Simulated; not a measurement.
Given:

Te₂W:
```xyz
6
Lattice="3.5593 0.0000 0.0000 -1.7796 3.0824 0.0000 0.0000 0.0000 15.4220" Properties=species:S:1:pos:R:3 pbc="T T T"
Te     0.0000     2.0550    13.3806
Te     1.7796     1.0275     2.0414
Te     1.7796     1.0275     5.6696
Te     0.0000     2.0550     9.7523
W      0.0000     2.0550     3.8555
W      1.7796     1.0275    11.5665
```

This is the PBE-relaxed structure.

### Question
All from PBE in a plane-wave PAW code, unless another level is named. Estimate the formation energy from the elements (no fitted shifts).

### Answer
-0.070 eV/atom.

### Question
And the band gap?

### Answer
1.00 eV (smallest direct gap 1.01 eV).

### Question
And the electron effective mass?

### Answer
0.37, 0.59, 0.67 mₑ (principal values).

### Question
Give the weight of the conduction-edge state by species (Voronoi cells).

### Answer
W 55 %, Te 45 %.

### Question
Predict the valence-band maximum.

### Answer
at K.

Space group P6_3/mmc. The first step of the workflow began from a Materials Project structure, measured or hypothetical; the Crystallography Open Database copy checked does not list it. COD files the formula under space group No. 31, so this cell is another polymorph or a model. Its standing as an ambient phase is unchecked. The PBE relaxation kept the symmetry of its start; whether a distortion lowers the energy is not shown. The run is not spin-polarised. A crystal of weakly bound layers computed without a dispersion correction: the cell and the soft elastic constants depend strongly on that. The references are the lowest solids computed at this level, not always the standard phases. Spin–orbit coupling is left out wherever it is not named.

Potentials: the later of the program's two PAW sets.
